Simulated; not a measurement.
LiTl:
```
CELL_PARAMETERS angstrom
      3.49951     0.00000     0.00000
      0.00000     3.49951     0.00000
      0.00000     0.00000     3.49951
ATOMIC_POSITIONS crystal
  Li 0.00000 0.00000 0.00000
  Tl 0.50000 0.50000 0.50000
```

Relaxed with PBE. Special points in fractions of this cell's reciprocal vectors: Γ (0.000, 0.000, 0.000); X (0.000, 0.500, 0.000); M (0.500, 0.500, 0.000); R (0.500, 0.500, 0.500).

Task: List the band energies nearest the Fermi level at these points for PBE (plane waves, PAW).

Result: In eV from the Fermi level; about four levels below and three above (degenerate sets whole), none deeper than 8.9 eV; points with the same levels are listed once.

| k | below | above |
|---|---|---|
| Γ | – | 3.49 3.49 3.49 |
| X | -6.94 -3.16 | 6.46 6.46 7.45 |
| M | -4.76 -1.84 -1.84 | 3.13 8.78 8.89 |
| R | -2.75 | 0.78 0.78 0.78 |

Space group Pm-3m (CsCl type). The first step of the workflow began from a Materials Project structure, measured or hypothetical; the Crystallography Open Database files this formula in space group No. 221, but the cells were not matched. Whether it is the stable phase at ambient conditions was not checked. The PBE relaxation kept the symmetry of its start; whether a distortion lowers the energy is not shown. Spin–orbit coupling is left out wherever it is not named.

Potentials: the later of the program's two PAW sets.
